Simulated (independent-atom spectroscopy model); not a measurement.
**Neutron scattering length density of Ba₃MgTa₂O₉**

Material: Ba₃MgTa₂O₉, density 7.64 g/cm³ (from a cell in the Crystallography Open Database). Computed from tabulated neutron scattering lengths and cross sections; absorption goes as the wavelength, and magnetic scattering is left out.

Input settings:

```yaml
task: "neutron"
elements: ["Ba", "Mg", "Ta", "O"]
counts: [3, 1, 2, 9]
density: 7.64   # g/cm^3
wavelength: 4.0   # A
hydrogen: "none present"
```

Wavelength 4 Å.

| Quantity | Value |
| --- | --- |
| Scattering length density | 4.23 × 10⁻⁶ Å⁻² |
| Critical q | 0.0146 Å⁻¹ |
| Absorption coefficient | 0.484 cm⁻¹ |
| Incoherent coefficient | 0.00269 cm⁻¹ |
| N × coherent cross section (no crystal structure) | 0.310 cm⁻¹ |
| 1/e length, absorption and incoherent | 20.5 mm |
| X-ray scattering length density at Cu Kα (rₑNΣf₁, Henke) | 52.9 × 10⁻⁶ Å⁻² |
